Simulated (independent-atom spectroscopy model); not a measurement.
## X-ray reflectivity of PbS / NbN / Si

Simulated: specular X-ray reflectivity by Parratt recursion with Névot-Croce roughness and Henke factors; no beam divergence or background; θ is the grazing angle of incidence, not 2θ. Photon energy 8047.8 eV; layers from the top.

| layer | density (g/cm³) | thickness (nm) | roughness of its top (nm) |
| --- | --- | --- | --- |
| PbS | 7.46 | 16.2 | 0.44 |
| NbN | 7.65 | 2.96 | 0.95 |
| Si | 2.33 | substrate | 0.46 |

(θ (°), log₁₀ R): (0.100, -0.03), (0.150, -0.04), (0.200, -0.06), (0.250, -0.09), (0.300, -0.14), (0.350, -0.31), (0.400, -1.07), (0.450, -1.20), (0.500, -1.22), (0.550, -2.04), (0.600, -2.24), (0.650, -1.78), (0.700, -1.96), (0.750, -2.86), (0.800, -2.93), (0.850, -2.36), (0.900, -2.44), (0.950, -3.05), (1.000, -3.94), (1.050, -2.97), (1.100, -2.86), (1.150, -3.22), (1.200, -4.40), (1.250, -3.63), (1.300, -3.30), (1.350, -3.46), (1.400, -4.18), (1.450, -4.41), (1.500, -3.76), (1.550, -3.73), (1.600, -4.15), (1.650, -5.21), (1.700, -4.32), (1.750, -4.05), (1.800, -4.24), (1.850, -5.00), (1.900, -5.10), (1.950, -4.48), (2.000, -4.44), (2.050, -4.84), (2.100, -5.96), (2.150, -5.07), (2.200, -4.76), (2.250, -4.91), (2.300, -5.60), (2.350, -5.93), (2.400, -5.22), (2.450, -5.14), (2.500, -5.48), (2.550, -6.52), (2.600, -5.86), (2.650, -5.49), (2.700, -5.59), (2.750, -6.17), (2.800, -6.78), (2.850, -5.99), (2.900, -5.85), (2.950, -6.13), (3.000, -7.02), (3.050, -6.70)

The reflectivity stays below one half from 0.35° on. Away from its ends the grid shows 12 minima deeper than 0.02 in log₁₀ R, and log₁₀ R is -6.7 at 3.05°.
